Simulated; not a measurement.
With the unnamed program at the PBEsol level (PAW), V2GeB2 in the hexagonal phase (P-6m2; V on 2h, Ge on 1a, B on 1b, B on 1f) relaxes to a = 2.990 Å, c = 6.657 Å. Its formation energy from the elements is -0.67 eV/atom, with no fitted shifts.

Electronic character: metallic (no gap). Gap from PBEsol with spin–orbit coupling: none (metallic). The magnetic state found is non-magnetic (starting moments vanished).

An equation-of-state fit gives a bulk modulus of 216 GPa.

The start of the workflow was typed in or built on a structure type; neither database checked (COD, Materials Project) lists it. Whether it is the stable phase at ambient conditions was not checked. Symmetry was held in the PBEsol relaxation; its stability against distortions is not shown here. The workflow began spin-polarised and lost its moments. The references are the lowest solids computed at this level, not always the standard phases. Scalar-relativistic: spin–orbit coupling is off unless named, which matters more the heavier the elements.

Potentials: the earlier of the program's two PAW sets. The files were generated under PBE; for other functionals the program regenerates the frozen cores, and for LDA and PBEsol the local potential too.
